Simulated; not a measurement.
Si:
```cif
data_Si24
_chemical_formula_sum 'Si24'
_space_group_name_H-M_alt 'Cmcm'
_space_group_IT_number 63
_space_group_name_Hall '-C 2c 2'
_cell_length_a 3.83089
_cell_length_b 10.71784
_cell_length_c 12.68364
_cell_angle_alpha 90.000
_cell_angle_beta 90.000
_cell_angle_gamma 90.000
loop_
_atom_site_label
_atom_site_type_symbol
_atom_site_symmetry_multiplicity
_atom_site_Wyckoff_symbol
_atom_site_fract_x
_atom_site_fract_y
_atom_site_fract_z
_atom_site_occupancy
Si1 Si 8 f 0.00000 0.24268 0.55493 1
Si2 Si 8 f 0.00000 0.57132 0.15727 1
Si3 Si 8 f 0.00000 0.02869 0.59060 1
```
(The calculation used a cell of 12 atoms; values per cell refer to that cell.)

Relaxed with r²SCAN.

### Question
Decompose the optical modes at the zone centre into irreducible representations, and say which are infrared and Raman allowed.

### Answer
Point group mmm: Γ_opt = 6Ag + 3Au + 3B1g + 5B1u + 3B2g + 5B2u + 6B3g + 2B3u. Infrared: B1u, B2u, B3u. Raman: Ag, B1g, B2g, B3g.

### Question
Assign frequencies (DFPT, r²SCAN in a plane-wave PAW code).

### Answer
B1u 59, Au 70, B3u 112, Au 113, B2g 130, B1g 131, Ag 166, B2u 169, B3g 176, B2u 178, B1u 202, B3g 255, B1u 304, Ag 376, B3g 399, Ag 405, B2u 414, B1u 423, B3g 431, B2u 436, B2g 448, B1g 449, Ag 449, B3g 461, B3u 475, Ag 481, Au 482, B1g 487, B2g 500, B1u 504, B3g 514, Ag 532, B2u 536 cm⁻¹.

Subscripts of B labels follow the axes of the standard setting.

The workflow started from a Materials Project entry (that database holds measured and hypothetical structures alike); the Crystallography Open Database copy checked does not list it. It is not the phase usual at ambient conditions (space group No. 227). Symmetry was held in the r²SCAN relaxation; phonons on a q-mesh show no instability.

Potentials: the earlier of the program's two PAW sets.
